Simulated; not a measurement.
Mo2C, first-principles data

Mo2C:
```yaml
crystal:
  lattice:
    - [3.05001, 0.00000, 0.00000]
    - [-1.52501, 2.64139, 0.00000]
    - [0.00000, 0.00000, 4.64957]
  atoms:
    - { symbol: Mo, position: [0.33333, 0.66667, 0.24955] }
    - { symbol: Mo, position: [0.66667, 0.33333, 0.75045] }
    - { symbol: C, position: [0.00000, 0.00000, 0.50000] }
```

Space group P-3m1 (No. 164); conventional cell a = b = 3.0500 Å, c = 4.6496 Å, α = β = 90.00°, γ = 120.00°.

Method: DFT-r²SCAN with PAW potentials. The cell and atoms are relaxed at this level. Other levels are named where they apply.

**Cell and energy**

```yaml
volume_per_atom: 12.49 Å³
density: 9.04 g/cm³
Formation energy from the elements (no fitted shifts): -0.069 eV/atom
```

**Electronic structure**

```yaml
electronic_character: metallic (no gap)
Density of states at the Fermi level: 0.45 states/eV per atom (mean over ±0.08 eV)
Gap with spin–orbit coupling: none (metallic)
Z2 indices of the occupied bands with spin–orbit coupling: 0;(000)
```

**Mechanics**

```yaml
Bulk modulus (Birch–Murnaghan fit): 281 GPa
Pressure derivative B′: 4.7
Elastic constants (relaxed ions, GPa): C11 = 495, C12 = 137, C13 = 198, C14 = 20.3, C33 = 490, C44 = 133
mechanical_stability: stable (all eigenvalues of C positive)
hill_bulk_and_shear_moduli: 282 and 150 GPa
Young's modulus: 382 GPa
Poisson's ratio: 0.27
debye_temperature_from_the_elastic_constants: 582 K
```

**Phonons**

```yaml
highest_zone_centre_frequency: 74.4 meV
zone_centre_stability: no imaginary mode at Γ
```

**Charges**

```yaml
bader_charges: Mo +0.75, C -1.50 e
```

The first step of the workflow began from a Materials Project structure, measured or hypothetical; the Crystallography Open Database copy checked does not list it. COD files the formula under space group No. 60, so this cell is another polymorph or a model. Whether it is the stable phase at ambient conditions was not checked. The cell was relaxed with r²SCAN under the symmetry of its start. No spin polarisation was allowed. As this level gives no gap, shear constants depend on the k-mesh and smearing (Fermi–Dirac, 0.1 eV here). As this level gives no gap, phonon frequencies hold no LO–TO term and depend on the k-mesh and smearing (Fermi–Dirac, 0.1 eV here). The references are the lowest solids computed at this level, not always the standard phases. Scalar-relativistic: spin–orbit coupling is off unless named, which matters more the heavier the elements.

Potentials: the later of the program's two PAW sets.
